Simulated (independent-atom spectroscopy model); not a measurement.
## X-ray reflectivity of Pd / Si

Calculated: specular X-ray reflectivity by Parratt recursion with Névot-Croce roughness and Henke factors; no beam divergence or background; θ is the grazing angle of incidence, not 2θ. Photon energy 6930.3 eV; layers from the top.

```
layer  density (g/cm³)  thickness (nm)  roughness of its top (nm)
   Pd            10.58            3.03                       0.45
   Si             2.33       substrate                       0.64
```

(θ (°), log₁₀ R): (0.100, -0.02), (0.150, -0.04), (0.200, -0.06), (0.250, -0.10), (0.300, -0.33), (0.350, -0.48), (0.400, -0.60), (0.450, -0.72), (0.500, -0.83), (0.550, -0.94), (0.600, -1.04), (0.650, -1.15), (0.700, -1.26), (0.750, -1.36), (0.800, -1.47), (0.850, -1.58), (0.900, -1.69), (0.950, -1.81), (1.000, -1.93), (1.050, -2.05), (1.100, -2.18), (1.150, -2.31), (1.200, -2.44), (1.250, -2.58), (1.300, -2.73), (1.350, -2.89), (1.400, -3.05), (1.450, -3.23), (1.500, -3.41), (1.550, -3.60), (1.600, -3.78), (1.650, -3.96), (1.700, -4.12), (1.750, -4.23), (1.800, -4.28), (1.850, -4.29), (1.900, -4.28), (1.950, -4.26), (2.000, -4.25), (2.050, -4.24), (2.100, -4.24), (2.150, -4.25), (2.200, -4.27), (2.250, -4.29), (2.300, -4.33), (2.350, -4.37), (2.400, -4.42), (2.450, -4.48), (2.500, -4.54), (2.550, -4.61), (2.600, -4.68), (2.650, -4.76), (2.700, -4.84), (2.750, -4.93), (2.800, -5.02), (2.850, -5.12), (2.900, -5.21), (2.950, -5.31), (3.000, -5.41), (3.050, -5.51)

The reflectivity stays below one half from 0.3° on. Away from its ends the grid shows 1 minimum deeper than 0.02 in log₁₀ R, and log₁₀ R is -5.5 at 3.05°.
